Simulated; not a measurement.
Unnamed-code input:

Unnamed-code input:
```yaml
crystal:
  lattice:
    - [0.0, 2.1885725824, 2.1885725824]
    - [2.1885725824, 0.0, 2.1885725824]
    - [2.1885725824, 2.1885725824, 0.0]
  atoms:
    - { symbol: Al, position: [0.0, 0.0, 0.0] }
    - { symbol: N, position: [0.75, 0.75, 0.75] }
kpoints:
  mp_grid: { grid: [11, 11, 11] }
basis: { xc_grid: 2 }
hamiltonian:
  xc: pbesol
  pseudopotentials: { paw: { folder: ./paw }, kind: paw }
scf:
  occupations: { method: gaussian, width: 0.01 }
relax:
  f_tol: 0.002
  max_steps: 60
  cell: { stress_tol: 0.03 }
output: { eigenvalues: true }
```

Output (shortened):

```
Relaxation: its limit of steps is 60 (relax.max_steps)
Pseudopotentials: kind: paw
Pseudopotential: Al, paw, valence charge 3
Pseudopotential: N, paw, valence charge 5
Functional definition: PBEsol
Crystal: 2 atoms, lattice volume = 20.966 Å³
Basis set: ecut = 420 eV, 411 PW (Γ), exchange–correlation on 48×48×48 points (8 copies of the dense FFT grid, shifted against one another)
Bands: 8, of which v1, the nominal top of the filled ones, is band 4 counted from 1 (3 counted from 0)
Symmetry: 24 space group operations
Space group: F-43m (ITA 216), of the structure as read, at distance tolerance 2.8e-5 Å
k-points: 56 of 1331 (time reversal used)
PAW frozen core: Al, regenerated for the run's functional, and the local potential with it
PAW frozen core: N, regenerated for the run's functional, and the local potential with it
Initial density: superposition of atomic densities (chi_scale 0.1, normalization cell, long waves kept (reshape's long-wave potential 0.00 eV rms))
Initial wavefunctions: pseudopotential atomic-orbital guess
Eigensolver: davidson
Functional: x = pbesol(κ = 0.804, μ = 0.12345679012345678), c = pbesol(β = 0.046)
SCF iter   1: F=—  HF=-907.262175 eV  |F-HF|=—  |Δ(HF+E_count)|=         —  Δρ=1.30e-1  dr2=4.36e0  ethr=3.10e-3  ⟨swp⟩=4.4  Hψ=3243  notcnv=0
all-band conjugate gradients solve this SCF's bands
preconditioner: auto → none
SCF iter   2: F=—  HF=-906.131922 eV  |F-HF|=—  |Δ(HF+E_count)|=    1.13e0  Δρ=7.42e-2  dr2=6.91e-1  ethr=3.10e-3  ⟨swp⟩=3.0  Hψ=1481  notcnv=0
SCF iter   3: F=—  HF=-905.932236 eV  |F-HF|=—  |Δ(HF+E_count)|=   2.00e-1  Δρ=2.23e-2  dr2=5.28e-2  ethr=3.10e-3  ⟨swp⟩=2.3  Hψ=1044  notcnv=0
SCF iter   4: F=—  HF=-905.918206 eV  |F-HF|=—  |Δ(HF+E_count)|=   1.40e-2  Δρ=1.09e-3  dr2=1.30e-4  ethr=6.60e-4  ⟨swp⟩=2.0  Hψ=752  notcnv=0
SCF iter   5: F=—  HF=-905.918159 eV  |F-HF|=—  |Δ(HF+E_count)|=   4.71e-5  Δρ=2.89e-4  dr2=4.63e-6  ethr=1.62e-6  ⟨swp⟩=2.4  Hψ=765  notcnv=0
SCF iter   6: F=—  HF=-905.918151 eV  |F-HF|=—  |Δ(HF+E_count)|=   7.50e-6  Δρ=2.29e-5  dr2=6.33e-8  ethr=1.25e-9  ⟨swp⟩=2.5  Hψ=1672  notcnv=0
SCF iter   7: F=-905.918151 eV  HF=-905.918151 eV  |F-HF|=4.44e-10  |Δ(HF+E_count)|=   3.28e-9  Δρ=3.80e-6  dr2=1.49e-9  ethr=7.91e-10  ⟨swp⟩=2.0  Hψ=1359  notcnv=0
SCF 1 converged in 7 iterations: F = -905.918151 eV  dr2 = 1.49e-9
relax step   1: F+E_penalty+E_count = -905.91815148 eV  Δ(F+E_penalty+E_count) = +0.000e0 eV  max|allowed force component| = 1.758e-16 eV/Å  Δτ_max = 0.0000 Å  P = +0.029 GPa  Ω = 20.966 Å³  (7 SCF iters, dr2 threshold 1.00e-7 eV, accepted)
Crystal: 2 atoms, lattice volume = 20.966 Å³
Initial density: handed on by an earlier stage of this run
Initial wavefunctions: pseudopotential atomic-orbital guess (no wavefunctions were taken with the density)
iter 1 solved again at ethr=6.18e-8 eV; its pass at ethr=3.10e-3 eV (dr2=4.95e-6 eV) is discarded
SCF iter   1: F=—  HF=-905.918158 eV  |F-HF|=—  |Δ(HF+E_count)|=         —  Δρ=3.29e-6  dr2=9.46e-10  ethr=6.18e-8  ⟨swp⟩=2.9  Hψ=4713  notcnv=0
preconditioner: auto → none
SCF iter   2: F=—  HF=-905.918151 eV  |F-HF|=—  |Δ(HF+E_count)|=   6.73e-6  Δρ=2.07e-6  dr2=4.27e-10  ethr=1.18e-11  ⟨swp⟩=2.0  Hψ=672  notcnv=0
SCF iter   3: F=—  HF=-905.918151 eV  |F-HF|=—  |Δ(HF+E_count)|=  2.27e-10  Δρ=7.28e-7  dr2=6.99e-11  ethr=5.34e-12  ⟨swp⟩=2.7  Hψ=722  notcnv=0
SCF iter   4: F=-905.918151 eV  HF=-905.918151 eV  |F-HF|=7.96e-13  |Δ(HF+E_count)|=  1.13e-11  Δρ=2.04e-7  dr2=5.12e-12  ethr=1.00e-12  ⟨swp⟩=3.5  Hψ=1745  notcnv=0
SCF 2 converged in 4 iterations: F = -905.918151 eV  dr2 = 5.12e-12
relax step   2: F+E_penalty+E_count = -905.91815148 eV  Δ(F+E_penalty+E_count) = -1.947e-10 eV  max|allowed force component| = 2.267e-16 eV/Å  Δτ_max = 0.0000 Å  P = +0.029 GPa  Ω = 20.966 Å³  stress off target by 2.93e-2 GPa  SCF on the basis re-selected at this cell (its energy is not comparable with the rows above)  (4 SCF iters)
basis re-selected at this cell: Δ(F+E_penalty+E_count) = -1.947e-10 eV, ΔP =  0.000 GPa vs the last step
the relaxation is at rest under the 24 symmetry operations that the run kept from its start: a minimum is not shown …
SCF converged after 4 iterations
Stability not checked (too_few_readings)
Free energy (F): -905.918151 eV
Harris-Foulkes:  -905.918151 eV  (|F-HF|=7.96e-13)
Internal energy: -905.918151 eV  (E = F + TS)
E sigma→0 (E₀):  -905.918151 eV
Fermi energy:    8.457511 eV
--- Per-component energies (eV) ---
  E_band       = 14.063063
  E_kinetic    = 155.782572
  E_local      = -208.663183  (includes V_loc(G=0)·N_el)
  E_nonlocal   = 44.902736
  E_hartree    = 76.275730
  E_xc         = -97.916096
  E_vxc        = -106.400198  (∫ρ·V_xc dr)
  E_paw        = -580.364985  (= ΣΔE_a)
  E_vpaw       = -24.111171  (= ΣTr[D̂ρ^β])
  E_aug_tail   = 0.000826  (compensation charges beyond the density's cutoff)
  E_ewald      = -295.982989
  E_core_change = 0.047238  (= ΣΔE_core)
  E_smearing   =  0.000000  (= −TS)
  E_closure    = 0.000000  (closes the sum)
  Σ components = -905.918151   (vs F -905.918151, Δ=0.00e0)
  [band-id]    e_kinetic+e_local+e_nonlocal+2·e_hartree+e_vxc+e_vpaw+e_augmentation_tail = 14.063042   (vs E_band 14.063063, Δ=-2.07e-5)
--- Forces (eV/Å), atoms counted from 1 ---
  atom   1  Al     0.00000000     0.00000000     0.00000000
  atom   2  N      0.00000000     0.00000000     0.00000000
  max |Σ_I F_I| component: 2.13e-16 eV/Å
--- Stress (GPa, compression-positive) ---
        0.029315       0.000000       0.000000
        0.000000       0.029315       0.000000
        0.000000       0.000000       0.029315
  P = ⅓ Tr σ = 0.0293 GPa (0.293 kbar)
  The stress holds the Pulay correction. Without it, at fixed plane waves, as pw.x and ABINIT print it: P = -0.2502 GPa
  The stress includes an estimate of the error left by incomplete SCF convergence (largest component 0.0001 GPa).
--- Band table (eV; the first three rows and the last of 56) ---
  k-point 0: bands = ["-8.1085", "6.8000", "6.8000", "6.8000", "10.8620", "19.2056", "19.2056", "19.2056"]
  k-point 1: bands = ["-7.9870", "6.1043", "6.7569", "6.7569", "11.4323", "18.8782", "19.3209", "19.3209"]
  k-point 2: bands = ["-7.6377", "4.6782", "6.6460", "6.6460", "12.4599", "18.1682", "19.3319", "19.3319"]
  k-point 55: bands = ["-5.3816", "2.8993", "3.2188", "4.4429", "12.7058", "17.5764", "18.7976", "19.2013"]
  band table: 8 of 8 bands, residual norms ≤ 1.0e-3 eV
--- Relaxed structure (1 steps of the walk, 1 accepted, 1 SCFs on fresh bases) ---
  F+E_penalty+E_count = -905.91815148 eV   max|allowed force component| = 2.267e-16 eV/Å   (the final SCF, on the basis selected at the relaxed cell)
to start a new deck from the relaxed geometry:
  cell:  # Å, volume = 20.9659 Å³
    - [0.0, 2.1885725824, 2.1885725824]
    - [2.1885725824, 0.0, 2.1885725824]
    - [2.1885725824, 2.1885725824, 0.0]
  atoms:
    - { symbol: Al, position: [0.0, 0.0, 0.0] }
    - { symbol: N, position: [0.75, 0.75, 0.75] }
```

Cost: roughly 4 core-seconds on shared cores.

The PBEsol relaxation kept the symmetry of its start.

Potentials: the earlier of the program's two PAW sets. The files were generated under PBE; for other functionals the program regenerates the frozen cores, and for LDA and PBEsol the local potential too.

The unnamed code is a plane-wave DFT program.
